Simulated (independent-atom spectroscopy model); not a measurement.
## X-ray fluorescence of LaCo₄B

Material: LaCo₄B, density 8.243 g/cm³ (from a DFT-relaxed cell). Simulated primary fluorescence of a thick homogeneous sample (Sherman equation, xraylib cascade cross sections); no secondary enhancement or detector response. Only a fixed set of main lines is modelled (Kα, Kβ; from Sc Lℓ, Lη, Lα, Lβ1-4,6,15, Lγ1-3; from Gd Mα and Mβ, which are rough), and Siegbahn partners within 80 eV are merged at their weighted mean. Lines under 1 keV or 0.3 % are left out.

Conditions: 59.54 keV photons, incidence 60°, take-off 40° from the surface.

```
energy (keV)  assignment  relative intensity  depth (μm)
       4.649    La Lα1,2                0.52         3.4
       5.042      La Lβ1                0.34         4.2
       6.925    Co Kα1,2                0.73         3.5
      33.034      La Kα2                53.2          77
      33.442      La Kα1               100.0          79
      37.720      La Kβ3                12.5          98
      37.801      La Kβ1                24.4          98
      38.728      La Kβ2                 8.3         100
```

The depth is the 1/e sampling depth of each line in this geometry.

No peak is listed for B: its lines are not excited, lie outside the range or fall under the cut.
